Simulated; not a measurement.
K₂GeF₆:
```yaml
crystal:
  lattice:
    - [5.61027, 0.00000, 0.00000]
    - [-2.80514, 4.85864, 0.00000]
    - [0.00000, 0.00000, 4.61367]
  atoms:
    - { symbol: K, position: [0.33333, 0.66667, 0.70092] }
    - { symbol: K, position: [0.66667, 0.33333, 0.29908] }
    - { symbol: Ge, position: [0.00000, 0.00000, 0.00000] }
    - { symbol: F, position: [0.84613, 0.15387, 0.78050] }
    - { symbol: F, position: [0.15387, 0.84613, 0.21950] }
    - { symbol: F, position: [0.84613, 0.69227, 0.78050] }
    - { symbol: F, position: [0.15387, 0.30773, 0.21950] }
    - { symbol: F, position: [0.30773, 0.15387, 0.78050] }
    - { symbol: F, position: [0.69227, 0.84613, 0.21950] }
```

r²SCAN in a plane-wave PAW code gives a gap of 7.27 eV without spin–orbit coupling, maximum off the standard path, at k = (0.000, 0.135, -0.302), minimum at Γ.

Question: What happens when spin–orbit coupling is switched on?

Answer: The gap is nearly the same, to 7.27 eV; maximum on the Γ–A line, 60 % of the way from Γ, minimum at Γ.

Question: Give the electron effective mass with spin–orbit coupling.

Answer: 0.62, 0.62, 0.71 mₑ (principal values).

Question: Give the hole effective mass with spin–orbit coupling.

Answer: 7.3, 7.3, 7.8 mₑ (principal values).

Space group P-3m1. The first step of the workflow began from a Materials Project structure, measured or hypothetical; the Crystallography Open Database files this formula in space group No. 164, but the cells were not matched. Whether it is the stable phase at ambient conditions was not checked. The cell was relaxed with r²SCAN under the symmetry of its start; its stability against distortions is not shown here.

Potentials: the later of the program's two PAW sets.
